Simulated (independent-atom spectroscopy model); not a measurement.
Model calculation of the specular X-ray reflectivity by Parratt recursion with Névot-Croce roughness and Henke factors; no beam divergence or background; θ is the grazing angle of incidence, not 2θ. Photon energy 8047.8 eV (λ = 1.5406 Å).

Q: A film of Sn lies on Si (density 2.33 g/cm³, roughness 0.15 nm). What thickness, density and surface roughness give this curve?

(θ (°), log₁₀ R): (0.070, -0.02), (0.090, -0.03), (0.110, -0.03), (0.130, -0.04), (0.150, -0.05), (0.170, -0.06), (0.190, -0.07), (0.210, -0.08), (0.230, -0.09), (0.250, -0.11), (0.270, -0.13), (0.290, -0.16), (0.310, -0.22), (0.330, -0.36), (0.350, -0.62), (0.370, -0.78), (0.390, -1.11), (0.410, -1.13), (0.430, -1.19), (0.450, -1.56), (0.470, -1.62), (0.490, -1.48), (0.510, -1.64), (0.530, -2.05), (0.550, -1.99), (0.570, -1.80), (0.590, -1.91), (0.610, -2.32), (0.630, -2.43), (0.650, -2.13), (0.670, -2.10), (0.690, -2.38), (0.710, -2.83), (0.730, -2.56), (0.750, -2.34), (0.770, -2.42), (0.790, -2.81), (0.810, -3.11), (0.830, -2.71), (0.850, -2.55), (0.870, -2.70), (0.890, -3.17), (0.910, -3.31), (0.930, -2.88), (0.950, -2.76), (0.970, -2.95), (0.990, -3.47), (1.010, -3.49), (1.030, -3.06), (1.050, -2.95)

A: The curve was made with thickness 42.2 nm, density 6.25 g/cm³ and roughness 0.37 nm. In a fit the fringe spacing fixes the thickness, the fringe contrast, and the critical angle where the film's is the higher one, the density, and the decay at high angle the roughness. Three successive clear minima on this grid, from 0.81° to 1.01°, give λ/(2Δsin θ) ≈ 44 nm without a refraction correction.
